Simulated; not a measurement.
Consider the following.

Starting cell, Mg2Si (antifluorite type, space group Fm-3m):

```xyz
3
Lattice="0.0000 3.1630 3.1630 3.1630 0.0000 3.1630 3.1630 3.1630 0.0000" Properties=species:S:1:pos:R:3 pbc="T T T"
Si     0.0000     0.0000     0.0000
Mg     1.5815     1.5815     1.5815
Mg     4.7445     4.7445     4.7445
```

In each cell atom 2 (Mg, nearest neighbour Si at 2.739 Å; its periodic images, 4.5 Å or more away, move with it) moves by s·(-0.577, -0.577, -0.577) (towards the nearest neighbour), the rest being held.

Level of theory: PBEsol (plane waves to 420 eV, PAW, scalar-relativistic). k mesh 7×7×7 (Γ-centred), Fermi-Dirac smearing 0.05 eV. Energies are smeared free energies. As the smearing reaches across the gap at some points, energies and forces of such displacements shift with the k mesh and the smearing. Mg2Si was relaxed with its symmetry unable to fall. ΔE is measured from the undisplaced structure.

The scan covers s from -0.820 to 0.820 Å in 11 points.

**Question.** Is the energy the same for displacements of ±0.820 Å, and if not, which side lies higher?

**Answer.** Not even: the positive side lies higher at ±0.820 Å. With its periodic images moving along, the atom's site symmetry in this cell is -43m.

**Question.** What force acts on the atom along the line at s = -0.820 Å?

**Answer.** 1.28 eV/Å.

**Question.** What is the energy change at s = 0.820 Å?

**Answer.** 3017 meV/cell.

**Question.** What is the force constant k = d²E/ds² of this move at s = 0?

**Answer.** 4.27 eV/Å².

(A displaced cell: forces are minus the slopes of the energy, force constants its curvatures, and phonons follow from these.)
